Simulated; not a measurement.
Relaxed-ion elastic tensor of Hf₃N₄ in space group I-43d (No. 220; Hf on 12a, N on 16c) in GPa (Voigt order), LDA (plane waves, PAW); density 13.69 g/cm³, 10.25 Å³ per atom.

```
501  164  164  0.0  0.0  0.0
164  501  164  0.0  0.0  0.0
164  164  501  0.0  0.0  0.0
0.0  0.0  0.0  158  0.0  0.0
0.0  0.0  0.0  0.0  158  0.0
0.0  0.0  0.0  0.0  0.0  158
```

### Question
Is the crystal mechanically stable?

### Answer
Yes: the smallest eigenvalue of C is 158 GPa.

### Question
Work out the Voigt, Reuss and Hill averages.

### Answer
K_V = 276, K_R = 276, K_H = 276; G_V = 162, G_R = 162, G_H = 162 GPa.

### Question
Give Young's modulus, Poisson's ratio, Pugh's ratio and the universal anisotropy index.

### Answer
E = 9KG/(3K + G) = 406 GPa; ν = 0.25; K/G = 1.71 (near the Pugh limit of 1.75, no verdict); A_U = 5G_V/G_R + K_V/K_R − 6 = 0.01.

### Question
Estimate the sound speeds and the Debye temperature.

### Answer
v_l = √((K + 4G/3)/ρ) = 6000 m/s, v_t = √(G/ρ) = 3440 m/s, mean 3820 m/s; Θ = (h/k)(3n/4πV)^(1/3) v_m = 524 K.

### Question
Give the Zener ratio and Young's modulus along [100], [110] and [111].

### Answer
A = 2C44/(C11 − C12) = 0.94; 1/E = S11 − 2(S11 − S12 − S44/2)Γ with Γ = 0, 1/4, 1/3 gives 420, 403, 397 GPa.

### Question
Solve the Christoffel equation for the three sound speeds along [100], [110], [111].

### Answer
Eigenvalues of C_ijkl n_j n_l equal ρv² (piezoelectric stiffening left out). In km/s, slowest first: [100] 3.39, 3.39, 6.05; [110] 3.39, 3.51, 5.98; [111] 3.47, 3.47, 5.96.

Symmetry was held in the LDA relaxation; of distortions, only those at the zone centre were tested. No spin polarisation was allowed. Spin–orbit coupling is left out wherever it is not named.

Potentials: the later of the program's two PAW sets.
